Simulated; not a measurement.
SrVHO$_{2}$:
```xyz
10
Lattice="-2.7790 2.7790 3.6608 2.7790 -2.7790 3.6608 2.7790 2.7790 -3.6608" Properties=species:S:1:pos:R:3 pbc="T T T"
Sr     0.0000     2.7790     1.8304
V      0.0000     0.0000     0.0000
O      1.3895     1.3895     0.0000
O      1.3895    -1.3895     3.6608
H      0.0000     0.0000     1.8304
Sr     2.7790     0.0000     1.8304
V      0.0000     0.0000     3.6608
O      1.3895     1.3895     3.6608
O     -1.3895     1.3895     3.6608
H      0.0000     0.0000     5.4912
```
The run is spin-polarised; directions of the spins, atom by atom: 0 ↑ 0 0 0 0 ↓ 0 0 0.

Relaxed with r²SCAN. Special points in fractions of this cell's reciprocal vectors: Γ (0.000, 0.000, 0.000); X (0.000, 0.000, 0.500); P (0.250, 0.250, 0.250); N (0.000, 0.500, 0.000); M (0.500, 0.500, -0.500); S (0.394, 0.606, -0.394); S0 (-0.394, 0.394, 0.394); R (-0.288, 0.288, 0.500); G (0.500, 0.500, -0.288).

Problem. List the band energies nearest the valence-band maximum at these points for the unnamed program at the r²SCAN level (PAW).

Solution. In eV from the valence-band maximum; about four levels below and three above (degenerate sets whole), none deeper than 8.9 eV; points with the same levels are listed once.

```csv
k,below,above
Γ ↑,-2.60 -2.60 -2.03 -0.22 -0.22,0.32 1.89 2.47
X ↑,-3.41 -2.05 -0.74 -0.20,1.63 1.63 2.66
P ↑,-3.27 -3.18 -0.46 -0.46,1.63 2.66 2.86 2.86
N ↑,-2.83 -2.79 -0.20 -0.02,1.29 2.24 2.47
M ↑,-2.18 -1.50 -0.49 -0.49,0.49 1.65 2.49
S ↑,-2.33 -1.86 -0.35 -0.29,0.80 1.68 2.56
R ↑,-2.53 -1.90 -0.58 -0.07,1.05 1.67 2.53
```

Space group P4/mmm. The start of the workflow was typed in or built on a structure type; neither database checked (COD, Materials Project) lists it. Whether it is the stable phase at ambient conditions was not checked. Symmetry was held in the r²SCAN relaxation, as lowered by the spin order; its stability against distortions is not shown here. The final state is antiferromagnetic, chosen from 4 collinear starts compared on coarse meshes (ties went to the first, and starts can fall back to one state), not a proven ground state. Other orbital occupations within this spin state were not tried. No Hubbard U is applied. Point labels and valley counts follow the cell and symmetry of the run, lower than the named group. Scalar-relativistic: spin–orbit coupling is off unless named, which matters more the heavier the elements.

Potentials: the earlier of the program's two PAW sets. The files were generated under PBE; for other functionals the program regenerates the frozen cores, and for LDA and PBEsol the local potential too.
